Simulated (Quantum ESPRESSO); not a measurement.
```yaml
crystal:
  lattice:
    - [5.72308, 0.00000, 0.00000]
    - [0.00000, 5.72308, 0.00000]
    - [0.00000, 0.00000, 5.72308]
  atoms:
    - { symbol: Rb, position: [0.50000, 0.50000, 0.50000] }
    - { symbol: Pb, position: [0.00000, 0.00000, 0.00000] }
    - { symbol: Cl, position: [0.50000, 0.00000, 0.00000] }
    - { symbol: Cl, position: [0.00000, 0.50000, 0.00000] }
    - { symbol: Cl, position: [0.00000, 0.00000, 0.50000] }
```
The geometry is a computed Materials Project entry, not a measured one. It is RbPbCl3 in Pm-3m; whether this form has been observed was not checked. Stability against distortions was not tested.

A lattice sum over point charges, one formal value an element (Rb +1, Pb +2, Cl -1), with no Sternheimer factor, costs far less than a self-consistent run. Taken along the main axis of each site's self-consistent tensor, it gives:

| site | V along that axis, point charges (a.u.) |
|---|---|
| Cl (atoms 3, 4, 5) | 0.034 |

Task: How do the values of a PBE PAW density (pw.x of a modified build of Quantum ESPRESSO, JTH datasets) with the all-electron reconstruction of Petrilli and co-workers compare?

Result: 
| site | Vzz, PAW (a.u.) | PAW over point charges |
|---|---|---|
| Cl | 0.867 | 26 |
  Cores are frozen. Against all-electron runs on small test molecules, this scheme's |Vzz| missed by −3 to −9 % on Cl.
